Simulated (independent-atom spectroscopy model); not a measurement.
**X-ray reflectivity of Sn / La₂O₃ / GaN**

Simulated: specular X-ray reflectivity by Parratt recursion with Névot-Croce roughness and Henke factors; no beam divergence or background; θ is the grazing angle of incidence, not 2θ. Photon energy 6930.3 eV; layers from the top.

| layer | density (g/cm³) | thickness (nm) | roughness of its top (nm) |
| --- | --- | --- | --- |
| Sn | 6.35 | 19.3 | 0.71 |
| La₂O₃ | 6.39 | 4.84 | 0.87 |
| GaN | 6.15 | substrate | 0.95 |

```csv
θ (°),log₁₀ R
0.1,-0.03
0.15,-0.05
0.2,-0.08
0.25,-0.10
0.3,-0.15
0.35,-0.24
0.4,-0.54
0.45,-1.05
0.5,-1.34
0.55,-1.50
0.6,-1.90
0.65,-2.09
0.7,-2.10
0.75,-2.32
0.8,-2.62
0.85,-2.68
0.9,-2.73
0.95,-2.93
1,-3.13
1.05,-3.18
1.1,-3.28
1.15,-3.47
1.2,-3.60
1.25,-3.62
1.3,-3.73
1.35,-3.95
1.4,-4.08
1.45,-4.07
1.5,-4.15
1.55,-4.35
1.6,-4.53
1.65,-4.55
1.7,-4.59
1.75,-4.75
1.8,-4.93
1.85,-5.01
1.9,-5.06
1.95,-5.18
2,-5.33
2.05,-5.44
2.1,-5.52
2.15,-5.65
2.2,-5.78
2.25,-5.87
2.3,-5.96
2.35,-6.09
2.4,-6.25
2.45,-6.35
2.5,-6.42
2.55,-6.54
```

The reflectivity stays below one half from 0.4° on. Away from its ends the grid shows no minima deeper than 0.02 in log₁₀ R, and log₁₀ R is -6.5 at 2.55°.
